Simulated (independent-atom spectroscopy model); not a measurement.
**X-ray reflectivity of Ga₂O₃ / Ag / Si**

Model calculation of the specular X-ray reflectivity by Parratt recursion with Névot-Croce roughness and Henke factors; no beam divergence or background; θ is the grazing angle of incidence, not 2θ. Photon energy 8047.8 eV; layers from the top.

```tsv
layer	density (g/cm³)	thickness (nm)	roughness of its top (nm)
Ga₂O₃	5.59	11.1	0.36
Ag	9.38	3.51	0.37
Si	2.33	substrate	0.18
```

| θ (°) | log₁₀ R |
| --- | --- |
| 0.1 | -0.01 |
| 0.15 | -0.01 |
| 0.2 | -0.01 |
| 0.25 | -0.03 |
| 0.3 | -0.07 |
| 0.35 | -0.23 |
| 0.4 | -0.83 |
| 0.45 | -1.69 |
| 0.5 | -1.09 |
| 0.55 | -1.06 |
| 0.6 | -1.30 |
| 0.65 | -1.82 |
| 0.7 | -2.42 |
| 0.75 | -2.10 |
| 0.8 | -1.90 |
| 0.85 | -1.96 |
| 0.9 | -2.23 |
| 0.95 | -2.82 |
| 1 | -3.75 |
| 1.05 | -3.10 |
| 1.1 | -2.84 |
| 1.15 | -2.91 |
| 1.2 | -3.27 |
| 1.25 | -4.22 |
| 1.3 | -4.09 |
| 1.35 | -3.50 |
| 1.4 | -3.40 |
| 1.45 | -3.62 |
| 1.5 | -4.31 |
| 1.55 | -4.62 |
| 1.6 | -3.77 |
| 1.65 | -3.49 |
| 1.7 | -3.46 |
| 1.75 | -3.64 |
| 1.8 | -4.05 |
| 1.85 | -4.40 |
| 1.9 | -4.06 |
| 1.95 | -3.80 |
| 2 | -3.76 |
| 2.05 | -3.91 |
| 2.1 | -4.27 |
| 2.15 | -4.84 |
| 2.2 | -4.71 |
| 2.25 | -4.38 |
| 2.3 | -4.31 |
| 2.35 | -4.47 |
| 2.4 | -4.92 |
| 2.45 | -5.91 |
| 2.5 | -5.21 |
| 2.55 | -4.79 |

The reflectivity stays below one half from 0.4° on. Away from its ends the grid shows 8 minima deeper than 0.02 in log₁₀ R, and log₁₀ R is -4.8 at 2.55°.
